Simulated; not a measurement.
Te:
```yaml
crystal:
  lattice:
    - [4.24094, 0.00000, 0.00000]
    - [-2.12047, 3.67276, 0.00000]
    - [0.00000, 0.00000, 34.00000]
  atoms:
    - { symbol: Te, position: [0.66667, 0.33333, 0.44678] }
    - { symbol: Te, position: [0.00000, 0.00000, 0.50000] }
    - { symbol: Te, position: [0.33333, 0.66667, 0.55322] }
```
The layer is periodic in x and y and isolated along z.

Relaxed with PBE. Special points in fractions of this cell's reciprocal vectors: Γ (0.000, 0.000, 0.000); M (0.500, 0.000, 0.000); K (0.333, 0.333, 0.000).

Question: List the band energies nearest the valence-band maximum at these points for PBE with spin–orbit coupling (plane waves, PAW).

Answer: In eV from the valence-band maximum; about four levels below and three above (degenerate sets whole), none deeper than 8.9 eV; points with the same levels are listed once.

```tsv
k	below	above
Γ	-0.46 -0.46 -0.14 -0.14	0.37 0.37 1.21 1.21
M	-1.01 -1.01 -0.56 -0.56	1.25 1.25 2.16 2.16
K	-1.24 -1.24 -0.56 -0.56	1.98 1.98 2.23 2.23
```

Space group P-3m1 (α-tellurene (1T)-type). The layer was typed in or built on a layer type; whether it exists free-standing was not checked. The cell was relaxed with PBE under the symmetry of its start; its stability against distortions is not shown here.

Potentials: the later of the program's two PAW sets.
